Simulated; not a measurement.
**Predicting decay constant k from gap**

The table holds gap and decay constant k of 7 crystals, one entry left out.

Methods, by column: gap, decay constant k: r²SCAN, complex band structure, on cells taken as filed or relaxed beforehand.

Not checked to be the ambient phase: ZnS (P3m1, hP28); K2WO4 (C2/m, mS28). Spin–orbit coupling is left out unless named; in separate runs it moves the gap by MgSe −0.14 eV (r²SCAN); no shift is given for K2WO4 (C2/m, mS28).

```tsv
crystal	gap on the mesh (eV)	k at mid-gap (1/Å)
ZnS (P3m1, hP28)	2.73	0.174
MgSe (rock salt)	2.48	0.178
NaF (rock salt)	7.37	0.564
MgO (rock salt)	5.76	0.362
MgS (rock salt)	3.46	…
KF (rock salt)	6.94	0.572
K2WO4 (C2/m, mS28)	5.21	0.525
```

Q: Fit ln(decay constant k) = c + k × ln(gap) by least squares to the 6 complete rows, with the units of the table, and predict the withheld value.

A: Logarithms (x, y): ZnS (P3m1, hP28) (1.004, −1.749); MgSe (0.908, −1.726); NaF (1.997, −0.573); MgO (1.751, −1.016); KF (1.937, −0.559); K2WO4 (C2/m, mS28) (1.651, −0.644). Means: x̄ = 1.541, ȳ = −1.044. Sums of products about the means: Sxx = 1.11, Sxy = 1.267. Slope k = 1.267/1.11 = 1.14; intercept c = −1.044 − (1.14) × 1.541 = −2.801; r² = 0.92. For MgS, x = 1.241, so y = −2.801 + (1.14) × 1.241 = −1.386 and decay constant k = e^(−1.386) = 0.250 1/Å.

The calculation gives 0.243 1/Å, 3 % below the estimate. The fitted rows scatter by 18 % (standard error of the fit), so this miss is within the scatter, in the logarithm; the row farthest from the line is K2WO4 (C2/m, mS28). The usual reason for the trend: in a two-band picture k at mid-gap grows as the square root of gap times mass. The line is a summary of these rows, no law.

k is the slowest decay at mid-gap among the planes computed for each crystal, and the gap is the functional's own. Where several phases of a formula are at hand, those over 0.1 eV/atom above the lowest were not drawn (by r²SCAN where it compared them, else by the largest value; a layered or molecular lowest phase counts only with a dispersion term); other phases could lie lower still. Crystals of Pb, Bi, Tl or Hg, those whose gap spin–orbit coupling moves by over 0.3 eV, and those of Te, I or Sb with no such test at hand were not drawn. The rows are a sample with a lean to familiar crystals, kept because the fitted rows follow a line with r² over 0.75 in the expected sense, which many samples do not; the withheld row is never an end of the range. Limits of the draw: gap over 1 eV, no layered crystals, primitive or conventional cells alone; no unfamiliar magnets, and cubic perovskites only if shown or known to be stable. As a rule kept out of such tables: 4f compounds, open-shell compounds run without a Hubbard term, cells found unstable in the tests at hand, cells close to a higher symmetry, and runs set to a pressure or over 12 % in volume from the crystal's fullest run.
